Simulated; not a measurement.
Al$_{3}$GaN$_{4}$:
Space group P3m1 (No. 156); a = b = 3.130 Å, c = 10.082 Å, α = β = 90.00°, γ = 120.00°

| atom | site | symmetry | x | y | z |
|---|---|---|---|---|---|
| Ga | 1b | 3m. | 0.3333 | 0.6667 | 0.0057 |
| N | 1b | 3m. | 0.3333 | 0.6667 | 0.2005 |
| Al | 1c | 3m. | 0.6667 | 0.3333 | 0.2579 |
| N | 1c | 3m. | 0.6667 | 0.3333 | 0.4464 |
| Al | 1b | 3m. | 0.3333 | 0.6667 | 0.5048 |
| N | 1b | 3m. | 0.3333 | 0.6667 | 0.6932 |
| Al | 1c | 3m. | 0.6667 | 0.3333 | 0.7513 |
| N | 1c | 3m. | 0.6667 | 0.3333 | 0.9398 |

Relaxed at zero pressure with plane-wave PAW PBEsol.

### Question
The volume is raised by 6 % and shape and atoms relax at that volume. What pressure results, and how do the axes share the change?

### Answer
-10.3 GPa; a 1.9 %, b 1.9 %, c 2.1 %; the energy rises by 22 meV/atom.

### Question
The gap sampled on the k-mesh is 3.28 eV before. And after?

### Answer
2.86 eV.

### Question
Give the new structure.

### Answer

Space group P3m1 (No. 156); a = b = 3.189 Å, c = 10.294 Å, α = β = 90.00°, γ = 120.00°

```
atom  site  symmetry       x       y       z
----  ----  --------  ------  ------  ------
Ga      1b       3m.  0.3333  0.6667  0.0056
N       1b       3m.  0.3333  0.6667  0.2003
Al      1c       3m.  0.6667  0.3333  0.2579
N       1c       3m.  0.6667  0.3333  0.4462
Al      1b       3m.  0.3333  0.6667  0.5049
N       1b       3m.  0.3333  0.6667  0.6931
Al      1c       3m.  0.6667  0.3333  0.7516
N       1c       3m.  0.6667  0.3333  0.9398
```

The phase is kept; no other phase was compared at this pressure.

The start of the workflow was typed in or built on a structure type; neither database checked (COD, Materials Project) lists it. Whether it is the stable phase at ambient conditions was not checked. The cell was relaxed with PBEsol under the symmetry of its start; its stability against distortions is not shown here. Scalar-relativistic: spin–orbit coupling is off unless named, which matters more the heavier the elements.

Potentials: the earlier of the program's two PAW sets. The files were generated under PBE; for other functionals the program regenerates the frozen cores, and for LDA and PBEsol the local potential too.
